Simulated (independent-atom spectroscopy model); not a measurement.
# X-ray reflectivity of GaP / BN / GaN

Simulated: specular X-ray reflectivity by Parratt recursion with Névot-Croce roughness and Henke factors; no beam divergence or background; θ is the grazing angle of incidence, not 2θ. Photon energy 8047.8 eV; layers from the top.

| layer | density (g/cm³) | thickness (nm) | roughness of its top (nm) |
| --- | --- | --- | --- |
| GaP | 4.02 | 49.4 | 0.57 |
| BN | 2.05 | 41.1 | 0.42 |
| GaN | 6.15 | substrate | 0.81 |

```
θ (°)  log₁₀ R
 0.06    -0.01
 0.07    -0.01
 0.08    -0.01
 0.09    -0.01
  0.1    -0.01
 0.11    -0.01
 0.12    -0.01
 0.13    -0.01
 0.14    -0.01
 0.15    -0.02
 0.16    -0.02
 0.17    -0.02
 0.18    -0.02
 0.19    -0.02
  0.2    -0.03
 0.21    -0.03
 0.22    -0.03
 0.23    -0.04
 0.24    -0.04
 0.25    -0.05
 0.26    -0.07
 0.27    -0.10
 0.28    -0.26
 0.29    -0.63
  0.3    -0.29
 0.31    -0.76
 0.32    -0.24
 0.33    -0.70
 0.34    -0.48
 0.35    -0.49
 0.36    -1.02
 0.37    -1.95
 0.38    -1.05
 0.39    -1.29
  0.4    -3.51
 0.41    -1.24
 0.42    -1.01
 0.43    -1.24
 0.44    -2.31
 0.45    -1.92
 0.46    -1.49
 0.47    -1.72
 0.48    -2.76
 0.49    -1.88
  0.5    -1.54
 0.51    -1.68
 0.52    -2.47
 0.53    -2.46
 0.54    -1.81
 0.55    -1.77
```

The reflectivity stays below one half from 0.33° on. Away from its ends the grid shows 8 minima deeper than 0.02 in log₁₀ R, and log₁₀ R is -1.8 at 0.55°.
